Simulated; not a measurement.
Property card for C

C:
```xyz
4
Lattice="1.2294 0.7098 7.8158 -1.2294 0.7098 7.8158 0.0000 -1.4196 7.8158" Properties=species:S:1:pos:R:3 pbc="T T T"
C      0.0000     0.0000    21.6098
C      0.0000     0.0000     1.8377
C      0.0000     0.0000     5.9780
C      0.0000     0.0000    17.4694
```

Space group R-3m (No. 166); conventional cell a = b = 2.4588 Å, c = 23.4474 Å, α = β = 90.00°, γ = 120.00°.

Method: the unnamed program at the PBEsol level (PAW). Geometry: relaxed at this level of theory. Other levels are named where they apply.

Cell and energy:

- Volume per atom = 10.23 Å³
- Density = 1.95 g/cm³

Electronic structure:

- Electronic character = no gap, with almost no states at the Fermi level (zero-gap or semimetallic)
- Density of states at the Fermi level = 0.00 states/eV per atom (mean over ±0.08 eV)

The first step of the workflow began from a Materials Project structure, measured or hypothetical; the Crystallography Open Database files this formula in space group No. 166, but the cells were not matched. It is not the phase usual at ambient conditions (space group No. 194, 227). The cell was relaxed with PBEsol under the symmetry of its start; its stability against distortions is not shown here. A crystal of weakly bound layers computed without a dispersion correction: the cell and the soft elastic constants depend strongly on that.

Potentials: the later of the program's two PAW sets.
